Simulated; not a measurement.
S:
Space group P2/c (No. 13); a = 8.122 Å, b = 13.095 Å, c = 8.988 Å, α = γ = 90.00°, β = 122.03°

```
atom  site  symmetry       x       y       z
----  ----  --------  ------  ------  ------
S       4g         1  0.3495  0.6562  0.1782
S       4g         1  0.1838  0.4199  0.1641
S       4g         1  0.2536  0.5573  0.2958
S       4g         1  0.4141  0.3203  0.3026
S       4g         1  0.0820  0.2072  0.8855
S       4g         1  0.2484  0.0292  0.5329
S       4g         1  0.6862  0.1091  0.5341
S       4g         1  0.1504  0.1276  0.3227
```

Relaxed with PBE+D3(BJ).

Task: Which orbitals make up the states near the band edges in plane-wave PAW PBE+D3(BJ)?

Result: Top 1 eV of the valence band: S 3p 93 %. Bottom 1 eV of the conduction band: S 3p 79 %, S 3s 12 %, outside the projected shells 9 %. Projections are on Löwdin-orthogonalised atomic valence shells; empty p or d shells of many metals are not among them.

Task: Tabulate the density of states.

Result: States/eV per cell of 32 atoms, in 0.25 eV bins, energy from the valence-band maximum.

| E (eV) | total | S 3p | S 3s |
|---|---|---|---|
| -7.85 | 0.00 | 0.00 | 0.00 |
| -7.60 | 0.00 | 0.00 | 0.00 |
| -7.35 | 0.00 | 0.00 | 0.00 |
| -7.10 | 0.00 | 0.00 | 0.00 |
| -6.85 | 0.00 | 0.00 | 0.00 |
| -6.60 | 0.00 | 0.00 | 0.00 |
| -6.35 | 1.22 | 1.19 | 0.00 |
| -6.10 | 30.78 | 29.95 | 0.11 |
| -5.85 | 17.31 | 15.55 | 1.53 |
| -5.60 | 23.90 | 21.17 | 2.41 |
| -5.35 | 20.10 | 17.49 | 2.35 |
| -5.10 | 7.35 | 6.56 | 0.69 |
| -4.85 | 10.30 | 9.41 | 0.74 |
| -4.60 | 14.61 | 13.16 | 1.22 |
| -4.35 | 10.70 | 9.58 | 0.99 |
| -4.10 | 36.17 | 31.97 | 3.80 |
| -3.85 | 33.71 | 29.36 | 3.96 |
| -3.60 | 31.30 | 27.73 | 3.14 |
| -3.35 | 18.54 | 16.58 | 1.70 |
| -3.10 | 3.04 | 2.64 | 0.33 |
| -2.85 | 14.88 | 13.06 | 1.47 |
| -2.60 | 11.81 | 10.75 | 0.75 |
| -2.35 | 2.28 | 2.11 | 0.11 |
| -2.10 | 0.00 | 0.00 | 0.00 |
| -1.85 | 7.43 | 6.97 | 0.34 |
| -1.60 | 35.02 | 32.65 | 1.72 |
| -1.35 | 37.02 | 34.65 | 1.57 |
| -1.10 | 52.18 | 49.10 | 1.88 |
| -0.85 | 48.67 | 45.66 | 1.70 |
| -0.60 | 27.77 | 25.91 | 1.08 |
| -0.35 | 8.88 | 8.10 | 0.49 |
| -0.10 | 7.02 | 6.41 | 0.39 |
| 0.15 | 0.00 | 0.00 | 0.00 |
| 0.40 | 0.00 | 0.00 | 0.00 |
| 0.65 | 0.00 | 0.00 | 0.00 |
| 0.90 | 0.00 | 0.00 | 0.00 |
| 1.15 | 0.00 | 0.00 | 0.00 |
| 1.40 | 0.00 | 0.00 | 0.00 |
| 1.65 | 0.00 | 0.00 | 0.00 |
| 1.90 | 0.08 | 0.06 | 0.01 |
| 2.15 | 17.30 | 13.40 | 2.42 |
| 2.40 | 23.95 | 18.75 | 2.99 |
| 2.65 | 19.61 | 15.55 | 2.16 |
| 2.90 | 23.65 | 18.88 | 2.32 |
| 3.15 | 13.19 | 10.51 | 1.13 |
| 3.40 | 24.73 | 20.54 | 1.18 |
| 3.65 | 33.72 | 28.51 | 1.57 |
| 3.90 | 36.38 | 30.50 | 2.21 |
| 4.15 | 32.28 | 26.87 | 2.15 |
| 4.40 | 23.29 | 19.53 | 1.17 |
| 4.65 | 7.62 | 6.48 | 0.27 |
| 4.90 | 0.21 | 0.18 | 0.01 |
| 5.15 | 0.00 | 0.00 | 0.00 |
| 5.40 | 0.00 | 0.00 | 0.00 |
| 5.65 | 0.00 | 0.00 | 0.00 |
| 5.90 | 1.60 | 0.06 | 0.00 |
| 6.15 | 11.94 | 0.55 | 0.03 |
| 6.40 | 9.66 | 0.39 | 0.03 |
| 6.65 | 12.74 | 0.42 | 0.04 |

The workflow started from a Materials Project entry (that database holds measured and hypothetical structures alike); the Crystallography Open Database files this formula in space group No. 13, but the cells were not matched. It is not the phase usual at ambient conditions (space group No. 70). The cell was relaxed with PBE+D3(BJ) under the symmetry of its start; whether a distortion lowers the energy is not shown.

Potentials: the later of the program's two PAW sets.
